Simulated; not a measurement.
A comparison from first-principles data. When a metal or semiconductor film converts to its oxide, the product takes more or less room than the layer it consumed. Under 1 the scale is porous; far over 2 it tends to buckle or spall.

sapphire serves as the reference. A film 5 nm thick converts fully, free to grow only along its normal.

Methods, by column: volume per atom: r²SCAN, relaxed cell; the element's atomic volume: r²SCAN, the element in its room-temperature structure; ΔH_f: r²SCAN, 0 K, against the elements in the same set-up, no fitted corrections.

Runs started from generated or typed cells of the structure named: IrO2; sapphire. Not checked to be the ambient phase: Li2O2 (P6₃/mmc, hP8). No claim is made that these are known or stable phases: ZrO2 (Pnma, oP12). Over 15 meV/atom above the lowest phase of their formula at hand: ZrO2 (Pnma, oP12) (29 meV/atom, r²SCAN). Spin–orbit coupling is left out unless named. No other phase of the formula is at hand at the same level beside Li2O2 (P6₃/mmc, hP8). ΔH_f counts from the lowest computed solid of each element, oxygen or nitrogen as a molecular crystal: Al (Fm-3m), Ba (Im-3m), Ir (Fm-3m), Li (Fm-3m), O (C2/m, antiferromagnetic), Si (Fd-3m), Zr (P6_3/mmc).

| crystal | V (Å³/atom) | atoms per host atom | V of the element (Å³/atom) | ΔH_f (eV/atom) |
|---|---|---|---|---|
| ZrO2 (Pnma, oP12) | 11.40 | 3.000 | 23.51 | −3.690 |
| Li2O2 (P6₃/mmc, hP8) | 7.96 | 2.000 | 21.02 | −1.506 |
| BaO (rock salt) | 21.30 | 2.000 | 65.20 | −2.738 |
| α-quartz SiO2 | 12.62 | 3.000 | 20.17 | −2.994 |
| IrO2 (rutile) | 10.61 | 3.000 | 14.20 | −0.921 |
| sapphire (α-Al2O3), reference | 8.50 | 2.500 | 15.90 | −3.285 |

Definitions used: volume per host atom = V × atoms per host atom; ratio = product volume per host atom/element's volume; thickness = start × ratio.

### Question
Compute product volume per host atom, Pilling–Bedworth ratio and final thickness for IrO2, showing the steps.

### Answer

product volume per host atom: 10.61 × 3.000 = 31.830 Å³; Pilling–Bedworth ratio: 31.830/14.20 = 2.242; final thickness: 5 × 2.242 = 11.2 nm.

### Question
Put the candidates in order of Pilling–Bedworth ratio, lowest first.

### Answer
The same steps for every row:

| crystal | product volume per host atom (Å³) | Pilling–Bedworth ratio | final thickness (nm) |
|---|---|---|---|
| ZrO2 (Pnma, oP12) | 34.200 | 1.455 | 7.3 |
| Li2O2 (P6₃/mmc, hP8) | 15.920 | 0.757 | 3.8 |
| BaO (rock salt) | 42.600 | 0.653 | 3.3 |
| α-quartz SiO2 | 37.860 | 1.877 | 9.4 |
| IrO2 (rutile) | 31.830 | 2.242 | 11.2 |
| sapphire (α-Al2O3), reference | 21.250 | 1.336 | 6.7 |

In order of Pilling–Bedworth ratio, lowest first: BaO (0.653 ± 0.022), Li2O2 (P6₃/mmc, hP8) (0.757 ± 0.025), sapphire (1.336 ± 0.044), ZrO2 (Pnma, oP12) (1.455 ± 0.048), α-quartz SiO2 (1.877 ± 0.062), IrO2 (2.242 ± 0.074). The ± follows from allowances picked for this note (volume per atom 1 %, element's atomic volume 1 %, 3 % for the model), carried to first order and added in quadrature; ≈ joins neighbours closer than their two ± added in quadrature.

### Question
How does Pilling–Bedworth ratio vary with the element's atomic volume across these crystals?

### Answer
Pilling–Bedworth ratio falls with the element's atomic volume in these rows (rank correlation −0.71 over 6 rows). The usual reason: large electropositive atoms shrink sharply as ions, which leaves room for the anions.

Under 1: Li2O2 (P6₃/mmc, hP8), BaO. From 1 to 2: ZrO2 (Pnma, oP12), α-quartz SiO2, sapphire. Over 2: IrO2.

Grown layers are often amorphous and less dense than these crystals (thermal SiO2 exceeds the quartz figure). Phases over 50 meV/atom above the lowest one at hand were not drawn (by r²SCAN where it compared them, else by the largest value; a layered or molecular lowest phase counts only with a dispersion term); other phases could lie lower still. The rows are a sample and no shortlist: familiar crystals first, some related and some not, whatever their agreement with measurement; tables with many equal figures were not kept. Limits of the draw: ΔH_f under −0.1 eV/atom, no layered crystals; for ΔH_f, runs without a dispersion term, no Mn, and elements whose lowest cell is their usual one. As a rule kept out of such tables: 4f compounds, open-shell compounds run without a Hubbard term, cells found unstable in the tests at hand, cells close to a higher symmetry, and runs set to a pressure or over 12 % in volume from the crystal's fullest run.
